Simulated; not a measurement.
Input:

Input:
```yaml
crystal:
  lattice:
    - [-3.318, 3.318, 3.318]
    - [3.318, -3.318, 3.318]
    - [3.318, 3.318, -3.318]
  atoms:
    - { symbol: Si, position: [0.2006, 0.2006, 0.2006] }
    - { symbol: Si, position: [0.5, 0.0, 0.2994] }
    - { symbol: Si, position: [0.2994, 0.5, 0.0] }
    - { symbol: Si, position: [0.0, 0.2994, 0.5] }
    - { symbol: Si, position: [0.7994, 0.7994, 0.7994] }
    - { symbol: Si, position: [0.5, 0.0, 0.7006] }
    - { symbol: Si, position: [0.7006, 0.5, 0.0] }
    - { symbol: Si, position: [0.0, 0.7006, 0.5] }
kpoints:
  mp_grid: { grid: [5, 5, 5] }
basis: { xc_grid: 2 }
hamiltonian:
  xc: pbe
  pseudopotentials: { paw: { folder: ./paw }, kind: paw }
scf:
  occupations: { method: gaussian, width: 0.05 }
relax:
  f_tol: 0.02
  max_steps: 150
  cell: {}
output: { eigenvalues: true }
```

Output (shortened):

```
Pseudopotential: Si, paw, valence charge 4
Functional definition: PBE
Crystal: 8 atoms, lattice volume = 146.113 Å³
Basis set: ecut = 420 eV, 2899 PW (Γ), exchange–correlation on 80×80×80 points (8 copies of the dense FFT grid, shifted against one another)
Bands: 24, of which v1, the nominal top of the filled ones, is band 16 counted from 1 (15 counted from 0)
Symmetry: 24 space group operations
Space group: Ia-3 (ITA 206), of the structure as read, at distance tolerance 5.3e-5 Å
k-points: 11 of 125
SCF iter   1: F=—  HF=-5085.877711 eV  |F-HF|=—  |Δ(HF+E_count)|=         —  Δρ=4.60e-2  dr2=2.87e0  ethr=3.10e-3  ⟨swp⟩=9.0  Hψ=1758  notcnv=0
preconditioner: auto → Resta (q_TF=auto, 2.118 Å⁻¹)
SCF iter   2: F=—  HF=-5085.392434 eV  |F-HF|=—  |Δ(HF+E_count)|=   4.85e-1  Δρ=2.61e-2  dr2=9.09e-1  ethr=3.10e-3  ⟨swp⟩=1.2  Hψ=355  notcnv=0  defer=4
SCF iter   3: F=—  HF=-5085.203354 eV  |F-HF|=—  |Δ(HF+E_count)|=   1.89e-1  Δρ=2.18e-3  dr2=7.71e-3  ethr=2.84e-3  ⟨swp⟩=3.1  Hψ=480  notcnv=0  defer=8
SCF iter   4: F=—  HF=-5085.204438 eV  |F-HF|=—  |Δ(HF+E_count)|=   1.08e-3  Δρ=6.07e-4  dr2=8.97e-4  ethr=2.41e-5  ⟨swp⟩=2.0  Hψ=480  notcnv=0  defer=20
SCF iter   5: F=—  HF=-5085.204201 eV  |F-HF|=—  |Δ(HF+E_count)|=   2.36e-4  Δρ=1.17e-4  dr2=2.92e-5  ethr=2.80e-6  ⟨swp⟩=3.0  Hψ=416  notcnv=0  defer=20
SCF iter   6: F=—  HF=-5085.204194 eV  |F-HF|=—  |Δ(HF+E_count)|=   7.82e-6  Δρ=1.54e-5  dr2=3.14e-7  ethr=9.14e-8  ⟨swp⟩=2.2  Hψ=412  notcnv=0  defer=20
SCF iter   7: F=-5085.204194 eV  HF=-5085.204194 eV  |F-HF|=7.33e-10  |Δ(HF+E_count)|=   1.10e-7  Δρ=1.56e-6  dr2=2.28e-9  ethr=3.13e-10  ⟨swp⟩=12.6  Hψ=1450  notcnv=0
SCF 1 converged in 7 iterations: F = -5085.204194 eV  dr2 = 2.28e-9
relax step   1: F+E_penalty+E_count = -5085.20419369 eV  Δ(F+E_penalty+E_count) = +0.000e0 eV  max|allowed force component| = 1.403e-1 eV/Å  Δτ_max = 0.0000 Å  P = +1.576 GPa  Ω = 146.113 Å³  (7 SCF iters, dr2 threshold 1.00e-7 eV, accepted)
Crystal: 8 atoms, lattice volume = 147.612 Å³
iter 1 solved again at ethr=5.77e-6 eV; its pass at ethr=3.10e-3 eV (dr2=1.85e-3 eV) is discarded
SCF iter   1: F=—  HF=-5085.221308 eV  |F-HF|=—  |Δ(HF+E_count)|=         —  Δρ=1.03e-3  dr2=2.23e-3  ethr=5.77e-6  ⟨swp⟩=2.3  Hψ=1619  notcnv=0
preconditioner: auto → Resta (q_TF=auto, 2.115 Å⁻¹)
SCF iter   2: F=—  HF=-5085.220714 eV  |F-HF|=—  |Δ(HF+E_count)|=   5.94e-4  Δρ=5.32e-4  dr2=5.77e-4  ethr=5.77e-6  ⟨swp⟩=1.0  Hψ=264  notcnv=0
SCF iter   3: F=—  HF=-5085.220521 eV  |F-HF|=—  |Δ(HF+E_count)|=   1.93e-4  Δρ=6.82e-5  dr2=7.92e-6  ethr=1.80e-6  ⟨swp⟩=2.9  Hψ=429  notcnv=0
SCF iter   4: F=-5085.220522 eV  HF=-5085.220522 eV  |F-HF|=4.12e-7  |Δ(HF+E_count)|=   1.85e-6  Δρ=1.61e-5  dr2=6.29e-7  ethr=2.50e-9  ⟨swp⟩=8.3  Hψ=1498  notcnv=0
SCF 2 converged in 4 iterations: F = -5085.220522 eV  dr2 = 6.29e-7
relax step   2: F+E_penalty+E_count = -5085.22052199 eV  Δ(F+E_penalty+E_count) = -1.633e-2 eV  max|allowed force component| = 5.116e-2 eV/Å  Δτ_max = 0.0058 Å  P = +0.315 GPa  Ω = 147.612 Å³  energy of the carried Pulay correction = -2.883e-5 eV  (4 SCF …
Crystal: 8 atoms, lattice volume = 147.854 Å³
iter 1 solved again at ethr=1.60e-6 eV; its pass at ethr=3.10e-3 eV (dr2=5.12e-4 eV) is discarded
SCF iter   1: F=—  HF=-5085.222690 eV  |F-HF|=—  |Δ(HF+E_count)|=         —  Δρ=5.41e-4  dr2=6.15e-4  ethr=1.60e-6  ⟨swp⟩=2.6  Hψ=1556  notcnv=0
preconditioner: auto → Resta (q_TF=auto, 2.114 Å⁻¹)
SCF iter   2: F=—  HF=-5085.222529 eV  |F-HF|=—  |Δ(HF+E_count)|=   1.61e-4  Δρ=2.66e-4  dr2=1.38e-4  ethr=1.60e-6  ⟨swp⟩=1.5  Hψ=326  notcnv=0
SCF iter   3: F=—  HF=-5085.222459 eV  |F-HF|=—  |Δ(HF+E_count)|=   7.03e-5  Δρ=3.13e-5  dr2=1.31e-6  ethr=4.31e-7  ⟨swp⟩=2.8  Hψ=423  notcnv=0
SCF iter   4: F=-5085.222459 eV  HF=-5085.222459 eV  |F-HF|=2.05e-8  |Δ(HF+E_count)|=   4.01e-7  Δρ=3.97e-6  dr2=4.26e-8  ethr=7.75e-10  ⟨swp⟩=7.5  Hψ=1422  notcnv=0
SCF 3 converged in 4 iterations: F = -5085.222459 eV  dr2 = 4.26e-8
relax step   3: F+E_penalty+E_count = -5085.22245940 eV  Δ(F+E_penalty+E_count) = -1.937e-3 eV  max|allowed force component| = 8.991e-3 eV/Å  Δτ_max = 0.0042 Å  P = -0.015 GPa  Ω = 147.854 Å³  energy of the carried Pulay correction = -3.345e-5 eV  (4 SCF …
Crystal: 8 atoms, lattice volume = 147.854 Å³
iter 1 solved again at ethr=1.46e-7 eV; its pass at ethr=3.10e-3 eV (dr2=4.68e-5 eV) is discarded
SCF iter   1: F=—  HF=-5085.222527 eV  |F-HF|=—  |Δ(HF+E_count)|=         —  Δρ=5.87e-6  dr2=4.50e-8  ethr=1.46e-7  ⟨swp⟩=3.2  Hψ=2537  notcnv=0
preconditioner: auto → Resta (q_TF=auto, 2.114 Å⁻¹)
SCF iter   2: F=—  HF=-5085.222495 eV  |F-HF|=—  |Δ(HF+E_count)|=   3.19e-5  Δρ=2.91e-6  dr2=9.88e-9  ethr=1.41e-10  ⟨swp⟩=2.8  Hψ=468  notcnv=0
SCF iter   3: F=—  HF=-5085.222495 eV  |F-HF|=—  |Δ(HF+E_count)|=   4.60e-8  Δρ=4.37e-7  dr2=2.03e-10  ethr=3.09e-11  ⟨swp⟩=3.0  Hψ=435  notcnv=0
SCF iter   4: F=-5085.222495 eV  HF=-5085.222495 eV  |F-HF|=1.82e-11  |Δ(HF+E_count)|=  3.56e-10  Δρ=1.17e-7  dr2=1.87e-11  ethr=1.00e-12  ⟨swp⟩=6.7  Hψ=1099  notcnv=0
SCF 4 converged in 4 iterations: F = -5085.222495 eV  dr2 = 1.87e-11
relax step   4: F+E_penalty+E_count = -5085.22249531 eV  Δ(F+E_penalty+E_count) = -3.590e-5 eV  max|allowed force component| = 8.939e-3 eV/Å  Δτ_max = 0.0000 Å  P = -0.016 GPa  Ω = 147.854 Å³  stress off target by 1.59e-2 GPa  SCF on the basis re-selected at …
basis re-selected at this cell: Δ(F+E_penalty+E_count) = -3.590e-5 eV, ΔP =  0.000 GPa vs the last step
the relaxation is at rest under the 24 symmetry operations that the run kept from its start: a minimum is not shown …
SCF converged after 4 iterations
Stability not checked: this state was not tested for a lower state beside it, because too few of the mixer's solves of this state at the end of the SCF gave a …
Free energy (F): -5085.222495 eV
Harris-Foulkes:  -5085.222495 eV  (|F-HF|=1.82e-11)
Internal energy: -5085.220579 eV  (E = F + TS)
E sigma→0 (E₀):  -5085.221537 eV
Entropy (-TS):   -0.001916 eV (-0.240 meV/atom)
Fermi energy:    7.425702 eV
--- Per-component energies (eV) ---
  E_band       = 65.676721
  E_kinetic    = 323.160150
  E_local      = -121.831677  (includes V_loc(G=0)·N_el)
  E_nonlocal   = 180.682860
  E_hartree    = 38.413907
  E_xc         = -450.881136
  E_vxc        = -381.115186  (∫ρ·V_xc dr)
  E_paw        = -4091.760180  (= ΣΔE_a)
  E_vpaw       = -12.047574  (= ΣTr[D̂ρ^β])
  E_aug_tail   = 0.000304  (compensation charges beyond the density's cutoff)
  E_ewald      = -963.004806
  E_smearing   = -0.001916  (= −TS)
  E_closure    = 0.000000  (closes the sum)
  Σ components = -5085.222495   (vs F -5085.222495, Δ=0.00e0)
  [band-id]    e_kinetic+e_local+e_nonlocal+2·e_hartree+e_vxc+e_vpaw+e_augmentation_tail = 65.676691   (vs E_band 65.676721, Δ=-3.06e-5)
--- Forces (eV/Å), atoms counted from 1 ---
  atom   1  Si     0.00893860     0.00893860     0.00893860
  atom   2  Si    -0.00893860    -0.00893860     0.00893860
  atom   3  Si     0.00893860    -0.00893860    -0.00893860
  atom   4  Si    -0.00893860     0.00893860    -0.00893860
  atom   5  Si    -0.00893860    -0.00893860    -0.00893860
  atom   6  Si     0.00893860     0.00893860    -0.00893860
  atom   7  Si    -0.00893860     0.00893860     0.00893860
  atom   8  Si     0.00893860    -0.00893860     0.00893860
  max |Σ_I F_I| component: 8.67e-18 eV/Å
--- Stress (GPa, compression-positive) ---
       -0.015864       0.000000       0.000000
        0.000000      -0.015864       0.000000
        0.000000       0.000000      -0.015864
  P = ⅓ Tr σ = -0.0159 GPa (-0.159 kbar)
--- Band table (eV; the first three rows and the last of 11) ---
  k-point 0: bands = ["-5.2009", "-0.8944", "-0.5587", "-0.5587", "-0.5587", "1.0047", "1.0047", "1.0047", "2.4964", "2.4964", "3.3993", "3.3993", "3.3993", "5.9770", "5.9770", "6.5535", "9.0881", "9.0881", "9.0881", "11.0743", "11.0743", "11.0743", "12.7694", "12.7694"]
  k-point 1: bands = ["-4.9587", "-1.6803", "-1.1722", "-1.0006", "-0.2084", "0.6914", "1.3694", "1.8103", "2.3380", "2.9734", "3.9971", "4.1728", "4.5659", "5.0747", "5.3173", "6.3411", "9.1795", "9.3630", "9.6430", "10.2432", "10.3852", "10.4140", "11.4613", "12.2089"]
  k-point 2: bands = ["-4.2422", "-3.0937", "-1.5068", "-1.4422", "0.0246", "0.2685", "2.0484", "2.6990", "2.7056", "3.6524", "4.2381", "4.4919", "5.2556", "5.4583", "5.8052", "6.3772", "7.7133", "8.2057", "8.9600", "9.6956", "9.9763", "10.3420", "10.4023", "11.8675"]
  k-point 10: bands = ["-3.3738", "-2.7095", "-2.7005", "-1.3018", "-1.2947", "-0.6737", "1.7459", "3.3010", "3.4159", "4.4367", "4.4404", "5.2544", "5.2952", "6.6886", "7.2579", "7.3914", "7.4832", "8.8773", "8.9843", "9.8927", "10.3949", "10.8480", "10.8531", "10.9390"]
--- Relaxed structure (3 steps of the walk, 3 accepted, 1 SCFs on fresh bases) ---
  F+E_penalty+E_count = -5085.22249531 eV   max|allowed force component| = 8.939e-3 eV/Å   (the final SCF, on the basis selected at the relaxed cell)
  cell:  # Å, volume = 147.8538 Å³
    - [-3.331124066966371, 3.331124066966371, 3.331124066966371]
    - [3.331124066966371, -3.331124066966371, 3.331124066966371]
    - [3.331124066966371, 3.331124066966371, -3.331124066966371]
  atoms:
    - { symbol: Si, position: [0.20233153155254685, 0.20233153155254685, 0.20233153155254685] }
    - { symbol: Si, position: [0.4999999999999999, 0.0, 0.2976684684474531] }
    - { symbol: Si, position: [0.2976684684474531, 0.4999999999999999, 0.0] }
    - { symbol: Si, position: [0.0, 0.2976684684474531, 0.4999999999999999] }
    - { symbol: Si, position: [0.797668468447453, 0.797668468447453, 0.797668468447453] }
    - { symbol: Si, position: [0.5, 0.0, 0.7023315315525469] }
    - { symbol: Si, position: [0.7023315315525469, 0.5, 0.0] }
    - { symbol: Si, position: [0.0, 0.7023315315525469, 0.5] }
```

Cost: very roughly 7 core-seconds on shared cores.

The workflow started from an entry of the Crystallography Open Database (COD), which files this formula under 3 space groups. It is not the phase usual at ambient conditions (space group No. 227). The cell was relaxed with PBE under the symmetry of its start; whether a distortion lowers the energy is not shown.

Potentials: the earlier of the program's two PAW sets.

The program is a plane-wave DFT code.
